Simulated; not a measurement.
K2Te (anti-fluorite, space group No. 225), plane-wave PAW PBE. The conduction-band minimum lies at Γ, with 1 equivalent valley. Second derivatives d²E/dk² of the lowest band at one valley (eV·Å²), along Cartesian directions:

| direction | d²E/dk² |
|---|---|
| [100] | 25.32 |
| [010] | 25.32 |
| [001] | 25.32 |
| [110] | 25.31 |
| [101] | 25.31 |
| [011] | 25.31 |

Question: Find the principal effective masses, the density-of-states mass and the conductivity mass.

Answer: Off-diagonal terms follow from H_xy = H[110] − (H_xx + H_yy)/2, and m*/mₑ = 7.620 eV·Å² over each eigenvalue: 0.30, 0.30, 0.30. One valley's DOS mass (m₁m₂m₃)^(1/3) = 0.30, conductivity mass 3/(Σ 1/mᵢ) = 0.30 mₑ.

Question: What effective density of states Nc follows at 300 K for parabolic valleys?

Answer: Nc = 2.509e19 × 1 × (0.30)^(3/2) ≈ 4.1e18 cm⁻³.

Space group Fm-3m (anti-fluorite). The workflow started from an entry of the Crystallography Open Database (COD). Whether it is the stable phase at ambient conditions was not checked. The PBE relaxation kept the symmetry of its start; its stability against distortions is not shown here. Spin–orbit coupling is left out wherever it is not named.

Potentials: the later of the program's two PAW sets.

Edges and masses are those of Kohn–Sham bands, whose gap is no quasiparticle gap.
